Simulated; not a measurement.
**Step by step: SrC2, 15 steps of 2.0 fs from 800 K**

Computed with DFT, PBE, all-electron LAPW, scalar-relativistic.

Command: `dft run input.yaml --threads 2 --pin off --max-ram 6144MiB --backend cpu --events-out ev --progress --plain --runs-dir out` The run took 19 min on 2 threads of Arm Neoverse V1, with other jobs on the host, peak memory 2.9 GiB.

```yaml
crystal:
  lattice:
    - [-2.05715, 2.05715, 3.383]
    - [2.05715, -2.05715, 3.383]
    - [2.05715, 2.05715, -3.383]
  atoms:
    - { symbol: Sr, position: [0.0, 0.0, 0.0] }
    - { symbol: C, position: [0.412, 0.412, 0.0] }
    - { symbol: C, position: [0.588, 0.588, 0.0] }
kpoints:
  mp_grid: { grid: [5, 5, 6] }
scf:
  occupations: { method: fermi_dirac, width: 0.08 }
hamiltonian:
  xc: pbe
  pseudopotentials: { kind: all_electron, lapw: { basis_error: 0.001 } }
output:
  forces: true
  stress: true
md:
  timestep: 2.0
  n_steps: 15
  ensemble: nve
  temperature: 800
  initial_velocities: maxwell_boltzmann
  seed: 607669
```

The cell comes from COD entry 1522125, which wasn't checked; take it as a given geometry.

Each frame lists Cartesian positions (Å) and forces (eV/Å). Free energies count from the first step, -88592.5652 eV.

Step 0 (t = 0.0 fs): E = 0.0 meV, T = 800 K, conserved energy 0.0 meV

```
Sr    0.0000    0.0000    0.0000     0.000   0.000   0.000
C     0.0000    0.0000    2.7876     0.000   0.000  -6.524
C     0.0000    0.0000    3.9784     0.000   0.000   6.524
```

Step 1 (t = 2.0 fs): E = -176.7 meV, T = 1381 K, conserved energy -26.5 meV

```
Sr   -0.0019   -0.0028   -0.0046     0.020   0.029   0.083
C     0.0045    0.0120    2.7842    -0.013  -0.012  -2.421
C     0.0094    0.0082    4.0157    -0.007  -0.017   2.338
```

Step 2 (t = 4.0 fs):

```
Sr   -0.0038   -0.0055   -0.0093
C     0.0090    0.0239    2.7731
C     0.0189    0.0163    4.0605
```

Step 3 (t = 6.0 fs): E = -30.8 meV, T = 895 K, conserved energy -6.3 meV

```
Sr   -0.0057   -0.0082   -0.0138     0.057   0.085   0.310
C     0.0135    0.0357    2.7678     0.034  -0.095   4.271
C     0.0282    0.0244    4.0987    -0.091   0.010  -4.580
```

Step 4 (t = 8.0 fs): E = +51.1 meV, T = 600 K, conserved energy -0.6 meV

```
Sr   -0.0076   -0.0109   -0.0182     0.075   0.112   0.425
C     0.0181    0.0472    2.7763     0.051  -0.132   4.939
C     0.0371    0.0326    4.1223    -0.126   0.020  -5.364
```

Step 5 (t = 10.0 fs): E = -22.7 meV, T = 860 K, conserved energy -7.1 meV

```
Sr   -0.0094   -0.0136   -0.0224     0.094   0.140   0.507
C     0.0229    0.0582    2.8007     0.046  -0.152   4.063
C     0.0457    0.0408    4.1286    -0.139   0.013  -4.570
```

Step 6 (t = 12.0 fs): E = -149.9 meV, T = 1292 K, conserved energy -22.6 meV

```
Sr   -0.0112   -0.0162   -0.0264     0.114   0.168   0.544
C     0.0278    0.0688    2.8381    -0.001  -0.141   1.401
C     0.0539    0.0491    4.1202    -0.113  -0.028  -1.944
```

Step 7 (t = 14.0 fs): E = -112.4 meV, T = 1136 K, conserved energy -25.6 meV

```
Sr   -0.0129   -0.0187   -0.0301     0.134   0.196   0.551
C     0.0327    0.0789    2.8801    -0.106  -0.083  -3.071
C     0.0616    0.0572    4.1056    -0.027  -0.113   2.520
```

Step 8 (t = 16.0 fs): E = +81.9 meV, T = 493 K, conserved energy +2.4 meV

```
Sr   -0.0146   -0.0211   -0.0336     0.152   0.221   0.567
C     0.0373    0.0888    2.9121    -0.229  -0.014  -7.074
C     0.0693    0.0650    4.0990     0.077  -0.208   6.507
```

Step 9 (t = 18.0 fs): E = +61.1 meV, T = 548 K, conserved energy -4.0 meV

```
Sr   -0.0162   -0.0234   -0.0369     0.169   0.246   0.636
C     0.0411    0.0986    2.9214    -0.240  -0.030  -6.489
C     0.0772    0.0721    4.1134     0.071  -0.216   5.853
```

Step 10 (t = 20.0 fs): E = -97.0 meV, T = 1067 K, conserved energy -28.0 meV

```
Sr   -0.0178   -0.0256   -0.0398     0.183   0.269   0.769
C     0.0442    0.1083    2.9099    -0.119  -0.145  -2.060
C     0.0854    0.0786    4.1466    -0.064  -0.124   1.291
```

Step 11 (t = 22.0 fs): E = -53.2 meV, T = 933 K, conserved energy -18.9 meV

```
Sr   -0.0192   -0.0277   -0.0425     0.193   0.287   0.935
C     0.0469    0.1175    2.8918     0.015  -0.266   2.023
C     0.0934    0.0846    4.1839    -0.208  -0.021  -2.958
```

Step 12 (t = 24.0 fs): E = +106.1 meV, T = 374 K, conserved energy -4.1 meV

```
Sr   -0.0206   -0.0297   -0.0447     0.201   0.303   1.078
C     0.0496    0.1259    2.8801     0.095  -0.342   4.174
C     0.1007    0.0906    4.2117    -0.295   0.040  -5.252
```

Step 13 (t = 26.0 fs): E = +165.3 meV, T = 159 K, conserved energy -0.4 meV

```
Sr   -0.0219   -0.0315   -0.0464     0.212   0.321   1.147
C     0.0526    0.1332    2.8819     0.114  -0.372   4.597
C     0.1070    0.0967    4.2227    -0.327   0.051  -5.744
```

Step 14 (t = 28.0 fs): E = +65.5 meV, T = 510 K, conserved energy -9.5 meV

```
Sr   -0.0231   -0.0332   -0.0477     0.231   0.343   1.120
C     0.0561    0.1393    2.8985     0.069  -0.354   3.430
C     0.1123    0.1030    4.2152    -0.299   0.011  -4.550
```

Step 15 (t = 30.0 fs): E = -52.0 meV, T = 902 K, conserved energy -25.7 meV

```
Sr   -0.0242   -0.0347   -0.0484     0.254   0.368   1.020
C     0.0597    0.1442    2.9260    -0.066  -0.278   0.368
C     0.1166    0.1093    4.1930    -0.188  -0.090  -1.388
```

(1) Give the energy and forces of step 2.


(2) What is the mean temperature over the last 8 frames?

Answers

(1) E = -178.5 meV, T = 1408 K, conserved energy -21.4 meV
```
Sr   -0.0038   -0.0055   -0.0093     0.039   0.058   0.188
C     0.0090    0.0239    2.7731     0.006  -0.050   1.847
C     0.0189    0.0163    4.0605    -0.045  -0.007  -2.035
```

(2) 623 K; so short a run of so small a cell isn't equilibrated.
